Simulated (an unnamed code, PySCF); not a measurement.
**Question.** Name substances whose values fall in all of these windows: highest occupied level -18 to -14 eV (CAM-B3LYP/def2-TZVPD, PySCF); vertical ionisation energy (to the doublet) 13 to 19 eV (CCSD(T)/CBS(def2-TZVPPD,def2-QZVPPD), the unnamed code).

**Answer.** Several could match; five computed here: 

| substance | highest occupied level | vertical ionisation energy (to the doublet) | conditions |
|---|---|---|---|
| BrZn+ (SMILES [Zn+][Br]) | -15.60 eV | 16.73 eV | gas phase, geometry PBE0-D3(BJ)/def2-TZVP; geometry B3LYP-D3(BJ)/def2-TZVP (unnamed code). Frozen core, no spin-orbit coupling |
| BrSn+ (SMILES [Br][Sn+]) | -15.62 eV | 16.77 eV | gas phase, geometry B3LYP-D3(BJ)/def2-TZVP; geometry B3LYP-D3(BJ)/def2-TZVP (unnamed code). Frozen core, no spin-orbit coupling |
| IZn+ (SMILES [Zn+][I]) | -14.55 eV | 15.57 eV | gas phase, geometry r2SCAN-D4/def2-TZVP; geometry B3LYP-D3(BJ)/def2-TZVP (unnamed code). Frozen core, no spin-orbit coupling |
| CdCl+ (SMILES [Cl][Cd+]) | -15.81 eV | 16.91 eV | gas phase, geometry B3LYP-D3(BJ)/def2-TZVPD; geometry B3LYP-D3(BJ)/def2-TZVP (unnamed code). Frozen core, no spin-orbit coupling |
| HgI+ (SMILES [I][Hg+]) | -14.60 eV | 15.64 eV | gas phase, geometry B3LYP-D3(BJ)/def2-TZVP; geometry B3LYP-D3(BJ)/def2-TZVP (unnamed code). Frozen core, no spin-orbit coupling |

Stability and synthesis are not judged here.
